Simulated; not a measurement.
K2TiF6, in the lowest of the structures calculated here: P-3m1 (No. 164), hP9; a = b = 5.7009 Å, c = 4.6034 Å, α = β = 90.00°, γ = 120.00°; K 2d (0.667, 0.333, 0.300); Ti 1a (0.000, 0.000, 0.000); F 6i (0.158, 0.315, 0.227). The numbers are results of r2SCAN (plane waves to 500 eV, PAW, scalar-relativistic), not measurements. Element references, the lowest calculated here: K (C2/m, a very slightly distorted form of the ambient bcc structure), Ti (P6/mmm, not the ambient form), F (R-3m, a generated molecular cell); gases are represented by their molecular solids.

### Question
What is the computed formation energy of this P-3m1 form of K2TiF6 from the elements (r2SCAN)?

### Answer
-3.51 eV/atom.

Static energies, no anion corrections, no zero-point energy. Values are rounded to 0.01 eV/atom. The compounds carry no spin polarisation.
